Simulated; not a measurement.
The relaxed structure here is a generated cell of TiB2: the first start was made by placing the elements on the sites of a structure type, and the end was not matched to a known phase here, so it may be hypothetical. Known forms of TiB2 include space group No. 191.

One stationary structure of TiB₂. Space group Pmm2 (No. 25). The numbers are results of PBE (plane waves to 420 eV, PAW, scalar-relativistic), not measurements.

```xyz
6
Lattice="2.9002 0.0000 0.0000 0.0000 2.9235 0.0000 0.0000 0.0000 7.5186" Properties=species:S:1:pos:R:3 pbc="T T T"
B      0.0000     0.0000     1.0533
Ti     1.4501     0.0000     2.9609
B      1.4501     1.4618     6.8262
B      0.0000     1.4618     1.9808
Ti     0.0000     1.4618     4.9996
B      1.4501     1.4618     0.9759
```

For TiB2, the volume per atom is 10.62 Å³, the band gap comes out as no gap (metallic) and the density of states at the Fermi level is about 0.49 states/eV/atom (0.05 eV Fermi–Dirac broadening, 16×16×6 k-mesh). The shortest distances comes out as B–B 1.67 Å; B–Ti 2.28 Å; Ti–Ti 2.90 Å and the k-mesh is 16×16×6.

Band energies at high-symmetry points (eV from the Fermi level; labels of this space group; no spin-orbit coupling), from −5 eV up to 1.7 eV:

```tsv
point	energies
Γ	-4.51 -4.21 -3.42 -2.06 -1.57 -0.14 1.32 1.48 1.57
X	-3.21 -2.83 -2.74 -1.43 -0.78 -0.19 0.52 0.58 1.47 1.62
S	-4.58 -2.17 -1.82 -1.19 -1.00 -0.55 0.47 0.53
Y	-4.78 -3.78 -2.41 -1.47 -1.14 -0.71 -0.53 0.48 0.55 1.02 1.13
Z	-4.51 -4.47 -4.21 -2.07 -1.41 -0.24 0.99 1.28 1.43
U	-3.51 -2.83 -1.85 -1.45 -0.95 -0.26 0.18 0.43 1.68
R	-4.72 -2.13 -2.05 -1.26 -0.71 -0.11 0.23 1.43
T	-4.71 -3.27 -2.43 -2.26 -1.95 -0.32 0.39 0.53 0.54 1.06 1.69
```

The run was made without spin polarisation, so magnetic order was not tested.

The run could not lose the symmetry of its start: the end is stationary, and may be a saddle point rather than a minimum.

It was reached from a doubled cell, with one Ti and one B atom swapped, of the P6/mmm (No. 191) structure (AFLOW prototype AB2_hP3_191_a_d (C32, as in AlB2)), against which it lies +1.37 eV/atom.
